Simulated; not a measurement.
A run. Input:

Input:
```yaml
crystal:
  lattice:
    - [2.9320274814, 1.6928068556, 4.7700439628]
    - [-2.9320274814, 1.6928068556, 4.7700439628]
    - [0.0, -3.3856137113, 4.7700439628]
  atoms:
    - { symbol: Sr, position: [0.2664757241, 0.2664757241, 0.2664757241] }
    - { symbol: Sr, position: [0.7664757241, 0.7664757241, 0.7664757241] }
    - { symbol: Zr, position: [0.0114961904, 0.0114961904, 0.0114961904] }
    - { symbol: Zr, position: [0.5114961904, 0.5114961904, 0.5114961904] }
    - { symbol: O, position: [0.7540768172, 0.1911552939, 0.3270859745] }
    - { symbol: O, position: [0.3270859745, 0.7540768172, 0.1911552939] }
    - { symbol: O, position: [0.1911552939, 0.3270859745, 0.7540768172] }
    - { symbol: O, position: [0.8270859745, 0.6911552939, 0.2540768172] }
    - { symbol: O, position: [0.2540768172, 0.8270859745, 0.6911552939] }
    - { symbol: O, position: [0.6911552939, 0.2540768172, 0.8270859745] }
kpoints:
  mp_grid: { grid: [6, 6, 6] }
  band_path:
    path:
      - [[0.0, 0.0, 0.0], [0.5, 0.5, 0.5], [0.7493721026, 0.2506278974, 0.5]]  # Γ-T-H_2
      - [[0.5, -0.2506278974, 0.2506278974], [0.5, 0.0, 0.0], [0.0, 0.0, 0.0], [0.3753139487, -0.3753139487, 0.0]]  # H_0-L-Γ-S_0
      - [[0.6246860513, 0.0, 0.3753139487], [0.5, 0.0, 0.5], [0.0, 0.0, 0.0]]  # S_2-F-Γ
      - [VBM, CBM]
    npoints: 16
basis: { xc_grid: 2 }
hamiltonian:
  xc: pbe
  pseudopotentials: { paw: { folder: ./paw }, kind: paw }
scf:
  n_extra_bands: 20
  convergence: { dr2_threshold: 0.0000000001 }
  occupations: { method: fixed }
checkpoint: { write: static.run }
output:
  forces: true
  stress: true
  eigenvalues: true
  cutoff_correction: 700 eV
  dos:
    e_range: [-15.0, 12.0]
    de: 0.05
    nscf_kmesh: { grid: [9, 9, 9] }
    projected: { site_lists: { cell: [O, Sr, Zr] } }
```

Output (shortened):

```
Pseudopotential: Sr, paw, valence charge 10
Pseudopotential: Zr, paw, valence charge 12
Pseudopotential: O, paw, valence charge 6
Functional definition: PBE
Crystal: 10 atoms, lattice volume = 142.053 Å³
Basis set: ecut = 420 eV, 2733 PW (Γ), exchange–correlation on 80×80×80 points (8 copies of the dense FFT grid, shifted against one another)
Bands: 60, of which v1, the nominal top of the filled ones, is band 40 counted from 1 (39 counted from 0)
Symmetry: 6 space group operations
Space group: R3c (ITA 161), of the structure as read, at distance tolerance 5.2e-5 Å
k-points: 32 of 216 (time reversal used)
SCF iter   1: F=—  HF=-18879.159957 eV  |F-HF|=—  |Δ(HF+E_count)|=         —  Δρ=5.06e-2  dr2=2.91e0  ethr=3.10e-3  ⟨swp⟩=5.0  Hψ=7563  notcnv=0  defer=497
preconditioner: auto → Resta (q_TF=auto, 2.479 Å⁻¹)
SCF iter   2: F=—  HF=-18878.852963 eV  |F-HF|=—  |Δ(HF+E_count)|=   3.07e-1  Δρ=2.53e-2  dr2=9.32e-1  ethr=3.10e-3  ⟨swp⟩=2.3  Hψ=2405  notcnv=0  defer=553
SCF iter   3: F=—  HF=-18878.918705 eV  |F-HF|=—  |Δ(HF+E_count)|=   6.57e-2  Δρ=2.06e-2  dr2=4.14e-1  ethr=1.16e-3  ⟨swp⟩=2.2  Hψ=2805  notcnv=0  defer=560
SCF iter   4: F=—  HF=-18878.846753 eV  |F-HF|=—  |Δ(HF+E_count)|=   7.20e-2  Δρ=3.59e-3  dr2=1.30e-2  ethr=5.17e-4  ⟨swp⟩=2.0  Hψ=2182  notcnv=0  defer=563
SCF iter   5: F=—  HF=-18878.856218 eV  |F-HF|=—  |Δ(HF+E_count)|=   9.47e-3  Δρ=5.19e-4  dr2=3.08e-4  ethr=1.62e-5  ⟨swp⟩=2.0  Hψ=2900  notcnv=0  defer=572
SCF iter   6: F=—  HF=-18878.856547 eV  |F-HF|=—  |Δ(HF+E_count)|=   3.28e-4  Δρ=9.50e-5  dr2=1.33e-5  ethr=3.85e-7  ⟨swp⟩=2.0  Hψ=2767  notcnv=0  defer=567
SCF iter   7: F=—  HF=-18878.856573 eV  |F-HF|=—  |Δ(HF+E_count)|=   2.60e-5  Δρ=2.72e-5  dr2=6.91e-7  ethr=1.66e-8  ⟨swp⟩=2.0  Hψ=2711  notcnv=0  defer=532
SCF iter   8: F=—  HF=-18878.856575 eV  |F-HF|=—  |Δ(HF+E_count)|=   2.65e-6  Δρ=3.91e-6  dr2=1.58e-8  ethr=8.63e-10  ⟨swp⟩=2.1  Hψ=3146  notcnv=0  defer=490
SCF iter  10: F=-18878.856575 eV  HF=-18878.856575 eV  |F-HF|=3.64e-12  |Δ(HF+E_count)|=  5.97e-10  Δρ=1.57e-7  dr2=3.26e-11  ethr=1.00e-12  ⟨swp⟩=15.5  Hψ=13839  notcnv=0
SCF 1 converged in 10 iterations: F = -18878.856575 eV  dr2 = 3.26e-11
NSCF: frozen V_eff on 32 k-points
NSCF: frozen V_eff on 32 k-points
NSCF: frozen V_eff on 32 k-points
NSCF: frozen V_eff on 32 k-points
NSCF: frozen V_eff on 27 k-points
NSCF: frozen V_eff on 8 k-points
NSCF: frozen V_eff on 8 k-points
NSCF: frozen V_eff on 7 k-points
NSCF: frozen V_eff on 3 k-points
NSCF: frozen V_eff on 132 k-points
NSCF: frozen V_eff on 85 k-points
SCF converged after 10 iterations
Free energy (F): -18878.856575 eV
Harris-Foulkes:  -18878.856575 eV  (|F-HF|=3.64e-12)
Internal energy: -18878.856575 eV  (E = F + TS)
E sigma→0 (E₀):  -18878.856575 eV
Estimated correction to a cutoff of 700 eV: -0.021194 eV
Fermi energy:    8.696870 eV
--- Per-component energies (eV) ---
  E_band       = -345.533256
  E_kinetic    = 2114.256736
  E_local      = -4473.622840  (includes V_loc(G=0)·N_el)
  E_nonlocal   = 922.634362
  E_hartree    = 1427.827952
  E_xc         = -1097.005105
  E_vxc        = -1234.451293  (∫ρ·V_xc dr)
  E_paw        = -12281.926034  (= ΣΔE_a)
  E_vpaw       = -530.010807  (= ΣTr[D̂ρ^β])
  E_aug_tail   = 0.004556  (compensation charges beyond the density's cutoff)
  E_ewald      = -5491.026202
  E_smearing   =  0.000000  (= −TS)
  E_closure    =  0.000000  (closes the sum)
  Σ components = -18878.856575   (vs F -18878.856575, Δ=0.00e0)
  [band-id]    e_kinetic+e_local+e_nonlocal+2·e_hartree+e_vxc+e_vpaw+e_augmentation_tail = -345.533380   (vs E_band -345.533256, Δ=-1.24e-4)
--- Forces (eV/Å), atoms counted from 1 ---
  atom   1  Sr     0.00000000     0.00000000    -0.00041123
  atom   2  Sr     0.00000000     0.00000000    -0.00041123
  atom   3  Zr     0.00000000     0.00000000    -0.00081152
  atom   4  Zr     0.00000000     0.00000000    -0.00081152
  atom   5  O      0.00031346    -0.00069848     0.00040698
  atom   6  O      0.00044817     0.00062070     0.00040698
  atom   7  O     -0.00076163     0.00007778     0.00040698
  atom   8  O      0.00076163     0.00007778     0.00040698
  atom   9  O     -0.00044817     0.00062070     0.00040698
  atom  10  O     -0.00031346    -0.00069848     0.00040698
  max |Σ_I F_I| component: 3.63e-6 eV/Å
--- Stress (GPa, compression-positive) ---
        0.005913       0.000000       0.000000
        0.000000       0.005913       0.000000
        0.000000       0.000000      -0.010462
  P = ⅓ Tr σ = 0.0005 GPa (0.005 kbar)
--- Band table (eV; the first three rows and the last of 32) ---
  k-point 0: bands = ["-38.2609", "-38.2512", "-23.7906", "-23.7617", "-16.6115", "-16.6081", "-16.6081", "-16.3950", "-16.3828", "-16.3828", "-7.5994", "-7.4759", "-7.4759", "-6.6225", "-6.6225", "-6.4075", "-5.8758", "-5.8159", "-5.6735", "-5.6735", …
  k-point 1: bands = ["-38.2603", "-38.2519", "-23.7888", "-23.7636", "-16.5994", "-16.5937", "-16.5933", "-16.4107", "-16.3989", "-16.3976", "-7.6143", "-7.4218", "-7.4079", "-6.7706", "-6.6156", "-6.4978", "-5.8805", "-5.8278", "-5.6235", "-5.5902", …
  k-point 2: bands = ["-38.2585", "-38.2536", "-23.7837", "-23.7689", "-16.5630", "-16.5541", "-16.5533", "-16.4530", "-16.4419", "-16.4393", "-7.5751", "-7.2783", "-7.2533", "-7.0676", "-6.6992", "-6.6870", "-5.8607", "-5.8276", "-5.5171", "-5.4998", …
  k-point 31: bands = ["-38.2560", "-38.2560", "-23.7763", "-23.7763", "-16.5067", "-16.5067", "-16.4991", "-16.4991", "-16.4991", "-16.4991", "-7.2311", "-7.2311", "-7.0967", "-7.0967", "-7.0967", "-7.0967", "-5.5578", "-5.5578", "-5.4896", "-5.4896", …
```

Cost: about 6 core-minutes (a rough figure) on shared cores.

The start of the workflow was typed in or built on a structure type; neither database checked (COD, Materials Project) lists it. COD files the formula under space group No. 62, 63, 221, so this cell is another polymorph or a model. Whether it is the stable phase at ambient conditions was not checked. The PBE relaxation kept the symmetry of its start; whether a distortion lowers the energy is not shown. No spin polarisation was allowed. Scalar-relativistic: spin–orbit coupling is off unless named, which matters more the heavier the elements.

Potentials: the earlier of the program's two PAW sets.

The program is a plane-wave DFT code.
